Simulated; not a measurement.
PPt: what symmetry allows forces and stress to be

```xyz
4
Lattice="3.5898 0.0000 0.0000 -1.7949 3.1089 0.0000 0.0000 0.0000 6.2843" Properties=species:S:1:pos:R:3 pbc="T T T"
P     1.7949    1.0363    3.0627
P     0.0000    2.0726   -0.0794
Pt    1.7949    1.0363    5.5782
Pt    0.0000    2.0726    2.4360
```

These are results of an electronic-structure code, DFT PBE, scalar-relativistic, plane waves, PAW, not measurements.

Plane waves to 420 eV, a k mesh through Γ of 15×15×8 on the computed 4-atom cell and Gaussian smearing (0.10 eV); no spin polarisation.

This distorted cell has space group P6_3mc, with 12 operations.

Problem. Without a calculation: in which directions can each atom feel a force?

Solution. A force must be left unchanged by every operation that keeps its atom in place, so it lies in the space that those operations leave fixed. Atoms that the group maps onto each other feel forces of one size.
```tsv
atom	site symmetry	operations at the site	equivalent to atom	allowed force (Cartesian)
P1	3m.	6	1	along (0.00, 0.00, 1.00)
P2	3m.	6	1	along (0.00, 0.00, 1.00)
Pt3	3m.	6	3	along (0.00, 0.00, 1.00)
Pt4	3m.	6	3	along (0.00, 0.00, 1.00)
```

That leaves 2 independent force components of 12, tied by 1 condition that the forces sum to zero, so 1 remains. A relaxation in this cell that keeps the symmetry moves the atoms in these directions alone.

Problem. And the stress tensor?

Solution. It must be invariant under the point group, which leaves 2 independent components: yz, xz, xy vanish; xx = yy.

Problem. Do the computed values obey this?

Solution. Yes. Forces (eV/Å):
```
P1   0.000  0.000  2.686
P2   0.000  0.000  2.686
Pt3  0.000  0.000 -2.686
Pt4  0.000  0.000 -2.686
```

Stress (GPa, compression positive, xx yy zz yz xz xy): 31.98 31.98 5.88 0.00 0.00 0.00. The program imposes the same operations on density, forces and stress, so this confirms the analysis and is no independent test of the calculation.

Spin–orbit coupling is left out, which can shift energies with elements as heavy as these.

The PBE single point behind this (4 atoms in its input) took 34 s (wall time) on one thread (processor not recorded). The command was `dft run input.yaml --threads 1 --pin off --max-ram 1331MiB --backend cpu --events-out ev --progress --plain --runs-dir out`. The program was a development build.
